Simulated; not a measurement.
A run. Input:

Input:
```yaml
crystal:
  lattice:
    - [3.2923479635, 0.0, 0.0]
    - [-1.6461739818, 2.8512569745, 0.0]
    - [0.0, 0.0, 4.1369463737]
  atoms:
    - { symbol: Al, position: [0.3333333333, 0.6666666667, 0.75] }
    - { symbol: Al, position: [0.6666666667, 0.3333333333, 0.25] }
    - { symbol: N, position: [0.3333333333, 0.6666666667, 0.25] }
    - { symbol: N, position: [0.6666666667, 0.3333333333, 0.75] }
kpoints:
  mp_grid: { grid: [10, 10, 7] }
  band_path:
    path:
      - [[0.0, 0.0, 0.0], [0.5, 0.0, 0.0], [0.3333333333, 0.3333333333, 0.0], [0.0, 0.0, 0.0], [0.0, 0.0, 0.5], [0.5, 0.0, 0.5], [0.3333333333, 0.3333333333, 0.5], [0.0, 0.0, 0.5]]  # Γ-M-K-Γ-A-L-H-A
      - [[0.5, 0.0, 0.5], [0.5, 0.0, 0.0]]  # L-M
      - [[0.3333333333, 0.3333333333, 0.5], [0.3333333333, 0.3333333333, 0.0]]  # H-K
      - [VBM, CBM]
    npoints: 12
hamiltonian:
  xc: r2scan
  pseudopotentials: { kind: paw }
scf:
  n_extra_bands: 8
  convergence: { dr2_threshold: 0.0000000001 }
  occupations: { method: fixed }
checkpoint: { write: static.run }
output:
  forces: true
  stress: true
  eigenvalues: true
  cutoff_correction: 700 eV
  dos:
    e_range: [-15.0, 12.0]
    de: 0.05
    nscf_kmesh: { grid: [15, 15, 10] }
    projected: { site_lists: { cell: [Al, N] } }
```

Output (shortened):

```
Pseudopotential: Al, paw, valence charge 3
Pseudopotential: N, paw, valence charge 5
Functional definition: r2SCAN
Crystal: 4 atoms, lattice volume = 38.835 Å³
Basis set: ecut = 500 eV, 987 PW (Γ), exchange–correlation on 100×100×128 points (64 copies of the dense FFT grid, shifted against one another)
Bands: 16, of which v1, the nominal top of the filled ones, is band 8 counted from 1 (7 counted from 0)
Symmetry: 24 space group operations
Space group: P63/mmc (ITA 194), of the structure as read, at distance tolerance 3.4e-5 Å
k-points: 56 of 700
SCF iter   1: F=—  HF=-1856.349198 eV  |F-HF|=—  |Δ(HF+E_count)|=         —  Δρ=8.13e-3  dr2=2.75e-2  dr2_τ=3.34e-1  ethr=1.77e-3  ⟨swp⟩=5.2  Hψ=4399  notcnv=0  defer=328
preconditioner: auto → none
SCF iter   2: F=—  HF=-1856.521259 eV  |F-HF|=—  |Δ(HF+E_count)|=   1.72e-1  Δρ=5.04e-3  dr2=4.21e-3  dr2_τ=5.24e-4  ethr=1.72e-4  ⟨swp⟩=2.9  Hψ=1981  notcnv=0  defer=334
SCF iter   3: F=—  HF=-1856.521815 eV  |F-HF|=—  |Δ(HF+E_count)|=   5.55e-4  Δρ=1.38e-3  dr2=3.80e-4  dr2_τ=6.59e-5  ethr=2.63e-5  ⟨swp⟩=3.0  Hψ=1237  notcnv=0  defer=336
SCF iter   4: F=—  HF=-1856.521819 eV  |F-HF|=—  |Δ(HF+E_count)|=   4.00e-6  Δρ=1.76e-4  dr2=1.19e-5  dr2_τ=8.91e-7  ethr=2.38e-6  ⟨swp⟩=3.0  Hψ=1303  notcnv=0  defer=336
SCF iter   5: F=—  HF=-1856.521815 eV  |F-HF|=—  |Δ(HF+E_count)|=   4.00e-6  Δρ=6.74e-5  dr2=1.87e-6  dr2_τ=1.08e-7  ethr=7.45e-8  ⟨swp⟩=2.0  Hψ=1144  notcnv=0  defer=171
SCF iter   6: F=—  HF=-1856.521816 eV  |F-HF|=—  |Δ(HF+E_count)|=   1.32e-6  Δρ=2.76e-5  dr2=3.16e-7  dr2_τ=5.77e-9  ethr=1.17e-8  ⟨swp⟩=2.2  Hψ=1194  notcnv=0  defer=153
SCF iter   7: F=—  HF=-1856.521816 eV  |F-HF|=—  |Δ(HF+E_count)|=   2.36e-8  Δρ=5.15e-6  dr2=1.11e-8  dr2_τ=1.90e-10  ethr=1.97e-9  ⟨swp⟩=2.3  Hψ=1095  notcnv=0  defer=153
SCF iter   8: F=—  HF=-1856.521816 eV  |F-HF|=—  |Δ(HF+E_count)|=  4.56e-10  Δρ=6.03e-7  dr2=1.57e-10  dr2_τ=3.53e-12  ethr=6.96e-11  ⟨swp⟩=2.2  Hψ=1099  notcnv=0  defer=153
SCF iter   9: F=-1856.521816 eV  HF=-1856.521816 eV  |F-HF|=6.82e-13  |Δ(HF+E_count)|=  1.52e-11  Δρ=5.64e-8  dr2=1.33e-12  dr2_τ=4.63e-14  ethr=1.00e-12  ⟨swp⟩=9.2  Hψ=5380  notcnv=0
SCF 1 converged in 9 iterations: F = -1856.521816 eV  dr2 = 1.33e-12
NSCF: frozen V_eff on 28 k-points
NSCF: frozen V_eff on 28 k-points
NSCF: frozen V_eff on 28 k-points
NSCF: frozen V_eff on 7 k-points
NSCF: frozen V_eff on 8 k-points
NSCF: frozen V_eff on 3 k-points
NSCF: frozen V_eff on 3 k-points
NSCF: frozen V_eff on 3 k-points
NSCF: frozen V_eff on 3 k-points
NSCF: frozen V_eff on 124 k-points
NSCF: frozen V_eff on 162 k-points
SCF converged after 9 iterations
Free energy (F): -1856.521816 eV
Harris-Foulkes:  -1856.521816 eV  (|F-HF|=6.82e-13)
Internal energy: -1856.521816 eV  (E = F + TS)
E sigma→0 (E₀):  -1856.521816 eV
Estimated correction to a cutoff of 700 eV: -0.004695 eV
Fermi energy:    9.086984 eV
--- Per-component energies (eV) ---
  E_band       = 36.092773
  E_kinetic    = 324.837282
  E_local      = -431.484597  (includes V_loc(G=0)·N_el)
  E_nonlocal   = 107.355166
  E_hartree    = 154.780630
  E_xc         = -198.981180
  E_vxc        = -240.362943  (∫ρ·V_xc dr)
  E_paw        = -1204.616323  (= ΣΔE_a)
  E_vpaw       = -46.769869  (= ΣTr[D̂ρ^β])
  E_aug_tail   = 0.000040  (compensation charges beyond the density's cutoff)
  E_vtau       = 12.956459  (kinetic-family band-sum trace: ∫τ·v_τ [+ j·A + Jᵃ·Aᵃ] dr)
  E_ewald      = -608.233489
  E_core_change = -0.179345  (= ΣΔE_core)
  E_smearing   =  0.000000  (= −TS)
  E_closure    = 0.000000  (closes the sum)
  Σ components = -1856.521816   (vs F -1856.521816, Δ=0.00e0)
  [band-id]    e_kinetic+e_local+e_nonlocal+2·e_hartree+e_vxc+e_vpaw+e_augmentation_tail+e_vtau = 36.092798   (vs E_band 36.092773, Δ=2.49e-5)
--- Forces (eV/Å), atoms counted from 1 ---
  atom   1  Al     0.00000000     0.00000000     0.00000000
  atom   2  Al     0.00000000     0.00000000     0.00000000
  atom   3  N      0.00000000     0.00000000     0.00000000
  atom   4  N      0.00000000     0.00000000     0.00000000
  max |Σ_I F_I| component: 2.78e-17 eV/Å
--- Stress (GPa, compression-positive) ---
        0.007397       0.000000       0.000000
        0.000000       0.007397       0.000000
        0.000000       0.000000       0.000776
  P = ⅓ Tr σ = 0.0052 GPa (0.052 kbar)
--- Band table (eV; the first three rows and the last of 56) ---
  k-point 0: bands = ["-8.7295", "-4.9730", "1.9186", "5.6156", "5.6156", "7.3804", "7.3804", "9.0870", "13.1168", "14.4829", "18.2556", "18.2556", "21.4678", "21.4678", "21.8593", "21.8593"]
  k-point 1: bands = ["-8.5991", "-5.2725", "2.2970", "5.6945", "5.6945", "7.2862", "7.2862", "8.5386", "13.5598", "14.7062", "18.0728", "18.0728", "20.8564", "20.8564", "21.7055", "22.5614"]
  k-point 2: bands = ["-8.2165", "-5.9902", "3.2590", "5.9205", "5.9205", "7.0244", "7.0244", "7.3323", "14.4570", "15.2497", "17.9090", "17.9090", "19.7351", "19.7351", "20.8451", "22.4933"]
  k-point 55: bands = ["-6.0399", "-5.9128", "2.0019", "2.1130", "3.4954", "4.3450", "7.9788", "8.1889", "16.4166", "16.5611", "18.2486", "18.6223", "21.2178", "22.0056", "22.5404", "22.9378"]
```

Cost: about 8 core-seconds (a rough figure) on shared cores.

Space group P6_3/mmc. The first step of the workflow began from a Materials Project structure, measured or hypothetical; the Crystallography Open Database copy checked does not list it. It is not the phase usual at ambient conditions (wurtzite, space group No. 186). The r²SCAN relaxation kept the symmetry of its start; its stability against distortions is not shown here.

Potentials: the later of the program's two PAW sets.

The program is a plane-wave DFT code.
